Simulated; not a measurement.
Values for one crystal, relaxed and computed with DFT-r²SCAN with PAW potentials; other levels are named.

- Volume per atom = 9.67 Å³
- Band gap = 2.70 eV (indirect)
- HSE06 gap on the r²SCAN cell = 3.84 eV
- Conduction-band minimum = at Y2 (k = 0.500, 0.000, 0.000)
- Formation energy from the elements (no fitted shifts) = -3.26 eV/atom
- Smallest direct gap on the standard path = 2.80 eV

Task: Which compound is it?
A. TiO2, P2_1/c (Ti on 4e, O on 4e, O on 4e)
B. LiNbO3, R-3c (Li on 6a, Nb on 6b, O on 18e)
C. CaF2, fluorite
D. ZnS, NiAs type

Result: A, TiO2, P2_1/c (Ti on 4e, O on 4e, O on 4e)

The first step of the workflow began from a Materials Project structure, measured or hypothetical; the Crystallography Open Database files this formula in space group No. 14, but the cells were not matched. It is not the phase usual at ambient conditions (space group No. 61, 136, 141). The cell was relaxed with r²SCAN under the symmetry of its start; its stability against distortions is not shown here. The run is not spin-polarised. The references are the lowest solids computed at this level, not always the standard phases (solids in place of the gases).

Potentials: the later of the program's two PAW sets.
